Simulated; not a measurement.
A room-temperature photon detector needs heavy atoms to stop the photon, a gap wide enough for low dark current and narrow enough for many carriers.

The reference row is CdTe. Photon energy 140 keV. Assumed: pair-creation energy 2.8 E_g + 0.6 eV (Klein's empirical rule), Fano factor 0.1, photoelectric stopping ∝ Z⁴ per atom, which holds roughly here since the photon lies above the K edge of every element up to Bi. The spin–orbit shift found at the semilocal level is added to the hybrid gap.

Levels of theory: HSE06 gap: HSE06 on the r²SCAN cell, no spin–orbit coupling; spin–orbit shift: r²SCAN, with minus without spin–orbit coupling; Z_eff: fourth root of the mean Z⁴ of the formula; volume per atom: r²SCAN, relaxed cell.

Runs started from generated or typed cells of the structure named: CdTe. Not checked to be the ambient phase: Cs2PtC2 (P-3m1, hP5); Rb2PdC2 (P-3m1, hP5); Na2Te (anti-fluorite). Spin–orbit coupling is left out unless named.

Definitions used: gap = HSE06 + shift; w = 2.8 E_g + 0.6 eV; pairs = photon energy/w; width = 2.355 √(F w E); stopping per length ∝ Z_eff⁴/V.

```tsv
crystal	HSE06 gap (eV)	spin–orbit shift (eV)	Z_eff	V (Å³/atom)	gap estimate (eV)	pair energy (eV)	pairs	Fano-limited width (eV)	stopping (relative)
Cs2PtC2 (P-3m1, hP5)	1.93	−0.38	57.7	29.24	[?]	[?]	[?]	[?]	[?]
Rb2PdC2 (P-3m1, hP5)	2.42	−0.09	35.8	26.46	2.330	7.124	19700	744	0.35
CdTe (zinc blende), reference	1.51	−0.26	50.1	35.25	1.250	4.100	34100	564	1.00
Na2Te (anti-fluorite)	2.88	−0.23	39.6	32.13	[?]	[?]	[?]	[?]	[?]
```

Problem. Some entries are withheld; supply them.

Solution. 
- Cs2PtC2 (P-3m1, hP5): E_g = 1.93 + (−0.38) = 1.550 eV; w = 2.8 × 1.550 + 0.6 = 4.940 eV; pairs: 140000/4.940 = 28300; Fano-limited width: 2.355 × √(0.1 × 4.940 × 140000) = 619 eV; relative stopping: (57.7/50.1)⁴ × 35.25/29.24 = 2.1.
- Na2Te (anti-fluorite): E_g = 2.88 + (−0.23) = 2.650 eV; w = 2.8 × 2.650 + 0.6 = 8.020 eV; pairs: 140000/8.020 = 17500; Fano-limited width: 2.355 × √(0.1 × 8.020 × 140000) = 789 eV; relative stopping: (39.6/50.1)⁴ × 35.25/32.13 = 0.43.

By relative stopping (highest first): Cs2PtC2 (P-3m1, hP5) (2.1 ± 0.42), CdTe (1.00 ± 0.20), Na2Te (anti-fluorite) (0.43 ± 0.086) ≈ Rb2PdC2 (P-3m1, hP5) (0.35 ± 0.070). The ± follows from allowances picked for this note (volume per atom 1 %, 20 % for the model), carried to first order and added in quadrature, each row's own inputs moving alone; ≈ joins neighbours closer than their two ± added in quadrature. 1 of the 3 others clearly beat the reference on this figure.

Only gap estimates over 1.2 eV were drawn, for low dark current. Only the photoelectric part is compared; Compton scattering adds to the stopping, most in the lighter rows, and below a K edge the order can change altogether. Trapping and ion migration, which decide whether charge is collected, are not computed. Where several phases of a formula are at hand, those over 0.1 eV/atom above the lowest were not drawn (by r²SCAN where it compared them, else by the largest value; a layered or molecular lowest phase counts only with a dispersion term); other phases could lie lower still. The rows are a sample and no shortlist: familiar crystals first, some related and some not, whatever their agreement with measurement; tables with many equal figures were not kept. Limits of the draw: gap of 1.2 to 4 eV, Z_eff over 30, shift under 0.8 eV; no phases known only at other temperatures or pressures; no unfamiliar magnets, and cubic perovskites only if shown or known to be stable. As a rule kept out of such tables: 4f compounds, open-shell compounds run without a Hubbard term, cells found unstable in the tests at hand, cells close to a higher symmetry, and runs set to a pressure or over 12 % in volume from the crystal's fullest run.
